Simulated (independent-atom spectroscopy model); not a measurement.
# X-ray reflectivity of SnO₂ / Hf / PbS / MgO

Model calculation of the specular X-ray reflectivity by Parratt recursion with Névot-Croce roughness and Henke factors; no beam divergence or background; θ is the grazing angle of incidence, not 2θ. Photon energy 8047.8 eV; layers from the top.

```
layer  density (g/cm³)  thickness (nm)  roughness of its top (nm)
 SnO₂             6.75             1.6                       0.53
   Hf            11.35            6.11                       0.11
  PbS             6.85            26.1                       0.15
  MgO             3.58       substrate                       0.31
```

| θ (°) | log₁₀ R |
| --- | --- |
| 0.08 | -0.01 |
| 0.11 | -0.02 |
| 0.14 | -0.03 |
| 0.17 | -0.03 |
| 0.2 | -0.04 |
| 0.23 | -0.05 |
| 0.26 | -0.06 |
| 0.29 | -0.08 |
| 0.32 | -0.11 |
| 0.35 | -0.19 |
| 0.38 | -0.30 |
| 0.41 | -0.41 |
| 0.44 | -0.60 |
| 0.47 | -0.68 |
| 0.5 | -0.83 |
| 0.53 | -1.11 |
| 0.56 | -1.29 |
| 0.59 | -1.40 |
| 0.62 | -1.73 |
| 0.65 | -2.22 |
| 0.68 | -2.33 |
| 0.71 | -2.48 |
| 0.74 | -3.17 |
| 0.77 | -3.04 |
| 0.8 | -2.63 |
| 0.83 | -2.70 |
| 0.86 | -2.92 |
| 0.89 | -2.71 |
| 0.92 | -2.54 |
| 0.95 | -2.63 |
| 0.98 | -2.91 |
| 1.01 | -3.01 |
| 1.04 | -2.89 |
| 1.07 | -2.95 |
| 1.1 | -3.27 |
| 1.13 | -3.84 |
| 1.16 | -3.91 |
| 1.19 | -3.80 |
| 1.22 | -3.98 |
| 1.25 | -4.22 |
| 1.28 | -4.32 |
| 1.31 | -4.71 |
| 1.34 | -4.75 |
| 1.37 | -4.03 |
| 1.4 | -3.78 |
| 1.43 | -3.86 |
| 1.46 | -4.24 |
| 1.49 | -4.44 |
| 1.52 | -4.12 |
| 1.55 | -4.04 |

The reflectivity stays below one half from 0.38° on. Away from its ends the grid shows 6 minima deeper than 0.02 in log₁₀ R, and log₁₀ R is -4.0 at 1.55°.
